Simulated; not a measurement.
AlSiGeN in space group R3m (No. 160; Al on 3a, N on 3a, Ge on 3a, Si on 3a), the unnamed program at the PBEsol level (PAW), all energies at zero smearing, with the estimated change up to a 700 eV cutoff added, with one set of potentials and settings (totals compare only within such a set). Cell of 4 atoms (1 Al, 1 N, 1 Ge, 1 Si): -5777.658 eV.

| element | reference phase | E (eV/atom) |
|---|---|---|
| Al | Fm-3m, 1 atoms in the cell | -524.5512 |
| N | Pa-3, 8 atoms in the cell | -378.4910 |
| Ge | Fd-3m, 2 atoms in the cell | -4253.5039 |
| Si | Fd-3m, 2 atoms in the cell | -621.4938 |

Formation energy per atom, worked out: (-5777.658 − 1×(-524.5512) − 1×(-378.4910) − 1×(-4253.5039) − 1×(-621.4938))/4 = 0.096 eV/atom (9 kJ per mol of atoms), at 0 K, without zero-point energy or fitted corrections.

The start of the workflow was typed in or built on a structure type; neither database checked (COD, Materials Project) lists it. Whether it is the stable phase at ambient conditions was not checked. Symmetry was held in the PBEsol relaxation; its stability against distortions is not shown here. The references are the lowest solids computed at this level, not always the standard phases (solids in place of the gases).

Potentials: the earlier of the program's two PAW sets. The files were generated under PBE; for other functionals the program regenerates the frozen cores, and for LDA and PBEsol the local potential too.
